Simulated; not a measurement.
With plane-wave PAW PBE, CdS in the rock salt structure (Fm-3m) relaxes to a = 5.495 Å. Cd has 6 nearest neighbours from 2.75 Å (octahedral); S has 6 nearest neighbours from 2.75 Å (octahedral). Against the elements it lies at -0.52 eV/atom, with no fitted shifts.

The Kohn–Sham gap is 0.26 eV (indirect). The valence maximum lies on the K–Γ line, 46 % of the way from K and the conduction minimum at X (3 equivalent valleys). Electrons at the band edge weigh 0.17, 0.17, 0.39 mₑ (principal values).

An equation-of-state fit gives a bulk modulus of 72.0 GPa.

This is a known high-pressure phase of the composition, computed here at zero pressure and temperature. The cell was relaxed with PBE under the symmetry of its start; its stability against distortions is not shown here. The references are the lowest solids computed at this level, not always the standard phases. Spin–orbit coupling is left out wherever it is not named.

Potentials: the later of the program's two PAW sets.
